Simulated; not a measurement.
The relaxed structure here is a generated cell of SiNi2: the first start was made by placing the elements on the sites of a structure type, and the end was not matched to a known phase here, so it may be hypothetical.

One stationary structure of SiNi2. Method: r2SCAN (plane waves to 500 eV, PAW, scalar-relativistic).

```xyz
3
Lattice="2.6028 0.0000 0.0000 -1.3014 2.2541 0.0000 0.0000 0.0000 5.5881" Properties=species:S:1:pos:R:3 pbc="T T T"
Si     0.0000     0.0000     0.0000
Ni     0.0000     1.5027     1.7733
Ni     1.3014     0.7514     3.8148
```

Problem. Find the space group and the Wyckoff positions (tolerance 0.01 Å).

Solution. Space group P-3m1 (No. 164); a = 2.603 Å, b = 2.603 Å, c = 5.588 Å, α = 90.00°, β = 90.00°, γ = 120.00°

```json
[
 {"atom": "Si", "site": "1a", "symmetry": "-3m.", "x": "0.0000", "y": "0.0000", "z": "0.0000"},
 {"atom": "Ni", "site": "2d", "symmetry": "3m.", "x": "0.3333", "y": "0.6667", "z": "0.3173"}
]
```

Problem. Give the shortest distances between elements (the closest pairs, up to four, under 3.6 Å).

Solution. Ni–Si 2.32 Å; Ni–Ni 2.53 Å; Si–Si 2.60 Å.

```yaml
volume_per_atom: 10.93 Å³
band_gap: zero (metallic)
Density of states at the Fermi level: about 0.73 states/eV/atom (0.05 eV Fermi–Dirac broadening, 20×20×9 k-mesh)
magnetic_moment: zero (the starting moments vanished)
```

No spin polarisation in the result: the starting moments vanished. A magnetic state may lie lower.

The run could not lose the symmetry of its start, so the end can be a saddle point.
